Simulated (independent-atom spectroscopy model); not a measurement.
Calculated: angle-resolved photoelectron peak ratio of a uniform film on a substrate, with effective attenuation lengths from TPP-2M inelastic mean free paths (nominal band gaps) corrected for elastic scattering by the single-scattering albedo, Dirac-Hartree-Slater cross sections, magic-angle geometry in the dipole approximation. Angles are from the surface normal. Film NbN (8.02 g/cm³) on GaAs (5.32 g/cm³), photon energy 1486.7 eV, peaks Nb 3p3/2 (film) and Ga 2p3/2 (substrate).

Attenuation lengths: 1.48 nm for the film peak in the film, 0.621 nm for the substrate peak in the film and 0.826 nm in the substrate.

Q: The model is R = R∞·[1 − exp(−d/(L_f cos θ))]/exp(−d/(L_s cos θ)), with L_f and L_s the lengths of the film and substrate peaks in the film, and R∞ = 0.9584 the ratio of the two bulk signals. How thick is the film?

```tsv
emission angle (°)	film/substrate ratio
0	3.68
10	3.82
20	4.33
30	5.43
40	7.80
45	10.1
50	13.9
55	21.1
```

A: d = 1.2 nm. At normal emission 1 − exp(−d/L_f) = 0.555 and exp(−d/L_s) = 0.145, which gives R ≈ 3.68.
